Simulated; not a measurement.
# Pb₂C₃Se₂: reading a single point

```
CELL_PARAMETERS angstrom
2.74756 4.75892 0.00000
-2.74756 4.75892 0.00000
0.00000 -3.17261 4.65893
ATOMIC_POSITIONS crystal
C 0.00000 0.00000 0.50000
C 0.50000 0.00000 0.50000
C 0.00000 0.50000 0.50000
Se 0.28090 0.28090 0.84270
Se 0.71910 0.71910 0.15730
Pb 0.50000 0.50000 0.50000
Pb 0.00000 0.00000 0.00000
```

Method: PBEsol, no spin polarisation; PAW, plane waves to 420 eV, 6×6×6 Γ-centred mesh, methfessel-paxton occupations (width 0.0127 eV), atoms fixed.

**Stress.** The pressure is -1.4 GPa (compression positive), so with the atoms held at these fractions the cell would first shrink. The principal stresses -2.0, -2.0, 0.0 GPa differ, so its shape would change too.
**Formation energy.** 1.86 eV an atom against the elements' usual phases (free molecules for gases, crystals otherwise, with no correction for O₂ or N₂), so at this geometry it isn't bound against them. Relaxing would lower it.
**Electronic structure.** It is a metal, with about 5.4 states/eV a cell as the mean within 0.25 eV of the Fermi level, mostly C p (45 %) and Se p (32 %).
**Contacts.** C–Se at 2.25 Å: least valence density 0.52 e/Å³ and ELF 0.54 there. Pb–C at 2.75 Å: least valence density 0.24 e/Å³ and ELF 0.24 there. Pb–Se at 3.06 Å: least valence density 0.20 e/Å³ and ELF 0.27 there. These are pseudo-fields; inside the PAW spheres they differ from the all-electron ones.

Origin: a known structure type with other elements, at an estimated volume, so it need not be a known compound. Caveats: many states at the Fermi level without spin polarisation, so a magnetic state may lie lower.

The run behind this (7 atoms in its input) took 61 s on one thread (processor not recorded). The program was a development build.
